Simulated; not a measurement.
**How far is this Sn₂Te₃Se from the hull?**

Method: DFT PBE, scalar-relativistic, plane waves, PAW. All cells share a 420 eV cutoff and Γ-centred k meshes spaced at most about 0.3 Å⁻¹ (about 0.25 or finer for metals, 2π included). No spin polarisation.

Formation energies are uncorrected and refer to the elements' standard structures at the same level. The references include grey tin.

All energies are static (0 K, no zero-point motion). Weakly bound directions are ill-defined at this level, which has no dispersion term (SnSe Pnma). Spin–orbit coupling, which can matter for Te, is left out. The reference forms of Se and Te are held partly by dispersion forces, which this level lacks.

The competitors are the elements and 10 reference phases of this chemical system (from databases or known types, among them Sn3Se, Sn3Te, Sn3Te2Se, SnSe, SnSe2, SnTe, SnTe3, Te3Se), relaxed at the same level; other known phases may be missing.

The candidate was reached from: Er2Al3Co type (R-3m).

```xyz
6
Lattice="3.9692 2.2916 3.6563 -3.9692 2.2916 3.6563 0.0000 -4.5832 3.6563" Properties=species:S:1:pos:R:3 pbc="T T T"
Sn    0.0000    0.0000    7.1351
Sn    0.0000    0.0000    3.8337
Te   -1.9846    1.1458    1.8281
Te    1.9846    1.1458    1.8281
Te    0.0000   -2.2916    1.8281
Se    0.0000    0.0000    0.0000
```

Problem. Into what would it decompose?

Solution. Its formation energy is 0.104 eV/atom. The lowest competing mixture at this composition is this:

| phase | space group | source | share of atoms | ΔE_f (eV/atom) |
| --- | --- | --- | --- | --- |
| Te | - | element | 0.3333 | 0.000 |
| SnSe | Pnma (No. 62) | COD | 0.3333 | -0.439 |
| SnTe | Fm-3m (No. 225) | Materials Project | 0.3333 | -0.288 |

The mixture lies at -0.242 eV/atom, and the candidate lies 0.35 eV/atom above it. The candidate matches no cell in the subsets of the Crystallography Open Database and the Materials Project at hand. The margin is far too high for a likely synthesis.
